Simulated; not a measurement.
A: ScCo (CsCl type), a = b = c = 3.0716 Å, α = β = γ = 90.00°
B: TiCo2 (cubic Laves, MgCu2 type), a = 6.5532 Å, b = 6.5532 Å, c = 6.5532 Å, α = 90.00°, β = 90.00°, γ = 90.00°
C: Nb (bcc, W type), a = b = c = 3.2722 Å, α = β = γ = 90.00°
D: Si (space group Pm-3n), a = b = c = 4.866 Å, α = β = γ = 90.00°
E: MgO (rock salt), a = 4.2141 Å, b = 4.2141 Å, c = 4.2141 Å, α = 90.00°, β = 90.00°, γ = 90.00°

Scan: energy against volume (even scaling of the relaxed cell, symmetry kept). All come from one method, each on a k mesh of its own. All were relaxed with their symmetry unable to fall. Nb is run without spin polarisation. ScCo is run without spin polarisation. Si was placed on the given prototype; in this space group it isn't among the measured cells at hand, so whether it has been observed is unchecked; the measured ambient cells at hand have space group No. 227. The relaxation of MgO began in P3_121 and ended in this group. The relaxation of Nb began in P-1 and ended in this group. TiCo2 is run without spin polarisation.

Put the candidates in order of bulk modulus (fitted), lowest first, for PBEsol (plane waves to 420 eV, PAW, scalar-relativistic).

D (91.7 GPa), A (133 GPa), E (157 GPa), C (183 GPa), B (231 GPa)

(Under strain, the slope of the energy per volume gives the stress and its curvature an elastic modulus.)
